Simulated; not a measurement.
# AcSb in the zincblende structure

Computed with an electronic-structure code (plane waves, PAW, 600 eV cutoff): r²SCAN, scalar-relativistic, no spin polarisation, 6×6×6 k-mesh, Gaussian smearing of 0.05 eV. The datasets are the program's generated set soft_2.

```
CELL_PARAMETERS angstrom
0.00000 3.76108 3.76108
3.76108 0.00000 3.76108
3.76108 3.76108 0.00000
ATOMIC_POSITIONS crystal
Ac 0.00000 0.00000 0.00000
Sb 0.25000 0.25000 0.25000
```

The start was a prototype's sites filled with these elements, not a measured cell.

The cell is relaxed to zero pressure at this level.

Elastic constants come from the stress of slightly strained cells with relaxed atoms, in GPa, Voigt order xx, yy, zz, yz, xz, xy in the Cartesian frame of the vectors above.

Give the elastic tensor.

```
33.7 31.2 31.2  0.0  0.0  0.0
31.2 33.7 31.2  0.0  0.0  0.0
31.2 31.2 33.7  0.0  0.0  0.0
 0.0  0.0  0.0  5.0  0.0  0.0
 0.0  0.0  0.0  0.0  5.0  0.0
 0.0  0.0  0.0  0.0  0.0  5.0
```

Is the crystal mechanically stable, and what are its polycrystalline moduli?

Stable against homogeneous strain: the smallest eigenvalue of the tensor is 2.5 GPa. Hill averages: K = 32 GPa, G = 2.9 GPa, E = 8.3 GPa, ν = 0.46.

For a cubic crystal three numbers say it all: C11 = 33.7, C12 = 31.2, C44 = 5.0 GPa. K = (C11 + 2C12)/3 = 32.0 GPa. The two shear moduli are C44 and C′ = (C11 − C12)/2 = 1.2 GPa, so Zener's ratio C44/C′ is 4.06: the crystal is stiffest along ⟨111⟩ and softest along ⟨100⟩. The Cauchy pressure C12 − C44 is 26 GPa; pair forces would make it zero if every atom sat on a centre of inversion, which isn't so here, so internal relaxation also enters.

The equation of state, an independent route, gives B0 = 32 GPa, against 32 GPa here.

Run time: 2.3 min on 2 threads of Arm Neoverse V1, on a shared host, peak memory 1 GiB.

These numbers lack spin–orbit coupling.
